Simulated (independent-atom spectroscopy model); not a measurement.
## Ca₅CdCu₂: ion backscattering

Material: Ca₅CdCu₂, density 3.176 g/cm³ (from a DFT-relaxed cell). Calculated for a thin film: kinematic factor at the mean atomic weight, Rutherford cross section in the laboratory frame with L'Ecuyer screening, area = atoms × cross section. Energy loss, isotope splitting and nuclear resonances are left out, resolution is ideal, and atoms about as light as the ion give no peak.

Conditions: 2 MeV ⁴He ions, scattering angle 170°.

| energy (keV) | assignment | relative intensity | kinematic factor | cross section (b/sr) |
| --- | --- | --- | --- | --- |
| 1344 | Ca | 85.8 | 0.6718 | 0.515 |
| 1557 | Cu | 72.9 | 0.7785 | 1.09 |
| 1736 | Cd | 100.0 | 0.8681 | 3.00 |

Q: How do the shares of the listed intensity compare with the atomic fractions?

A: Cd: 38.6 % of the intensity, 12.5 % of the atoms; Ca: 33.2 % of the intensity, 62.5 % of the atoms; Cu: 28.2 % of the intensity, 25.0 % of the atoms. The Rutherford cross section grows roughly as Z².
